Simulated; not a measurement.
Consider the following.

NiO:
```yaml
crystal:
  lattice:
    - [1.46152, 0.84381, 4.72492]
    - [-1.46152, 0.84381, 4.72492]
    - [0.00000, -1.68762, 4.72492]
  atoms:
    - { symbol: Ni, position: [0.00000, 0.00000, 0.00000] }
    - { symbol: O, position: [0.75000, 0.75000, 0.75000] }
    - { symbol: Ni, position: [0.50000, 0.50000, 0.50000] }
    - { symbol: O, position: [0.25000, 0.25000, 0.25000] }
```
The run is spin-polarised.

This is the PBEsol-relaxed structure.

Q: All from plane-wave PAW PBEsol, unless another level is named. Estimate the magnetic order.

A: antiferromagnetic.

Q: Give the Born charges (a third of the trace).

A: Ni +2.31, O -2.31 e.

Q: Next, the electronic dielectric constant ε∞ (DFPT)?

A: 22.1 (xx = yy), 22.8 (zz).

Space group R-3m (nearly rock salt). The cell lies within 0.08 Å of space group Fm-3m (rock salt), so the lower symmetry may be a remainder of the relaxation or due to the spin order. Symmetry was held in the PBEsol relaxation, as lowered by the spin order. The final state is antiferromagnetic, chosen from 5 collinear starts compared on coarse meshes (ties went to the first, and starts can fall back to one state), not a proven ground state. Textbook magnetic order: antiferromagnetic. No Hubbard U is applied.

Potentials: the later of the program's two PAW sets.
